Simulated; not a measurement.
The relaxed structure here is a generated cell of InP: the first start was made by a random draw of sites in a space group, and the end was not matched to a known phase here, so it may be hypothetical. Known forms of InP include space group No. 216.

The end point of a relaxation of InP. Space group P4/mmm (No. 123). These are r2SCAN (plane waves to 500 eV, PAW, scalar-relativistic) values and carry that method's errors.

Space group P4/mmm (No. 123); a = 4.231 Å, b = 4.231 Å, c = 7.628 Å, α = 90.00°, β = 90.00°, γ = 90.00°

```tsv
atom	site	symmetry	x	y	z
In	1b	4/mmm	0.0000	0.0000	0.5000
In	1d	4/mmm	0.5000	0.5000	0.5000
P	2h	4mm	0.5000	0.5000	0.1266
```

- Volume per atom: 34.13 Å³
- Band gap: no gap (metallic)
- Density of states at the Fermi level: about 0.63 states/eV/atom (0.05 eV Fermi–Dirac broadening, 11×11×6 k-mesh)
- Shortest distances: P–P 1.93 Å; In–P 2.85 Å; In–In 2.99 Å
- k-mesh: 11×11×6

Band energies at high-symmetry points (eV from the Fermi level; labels of this space group; no spin-orbit coupling), from −5 eV up to 1.2 eV:

```tsv
point	energies
Γ	-2.90 -2.19 -2.19 0.23 0.64 0.64 1.07
X	-3.19 -1.98 -1.77 -0.78
M	-3.90 -3.59 -3.59 -2.04 -2.04 -0.66 0.16 0.16
Z	-4.63 -2.09 -2.09 -0.06 -0.06 0.61
R	-4.69 -4.22 -3.54 -1.93 0.41
A	-4.01 -3.89 -3.18 -3.18 -3.02 -2.85 -2.85 1.02 1.02
```

The run was done without spin polarisation, so magnetic states were not tried.

The run could not lose the symmetry of its start, so the end can be a saddle point.
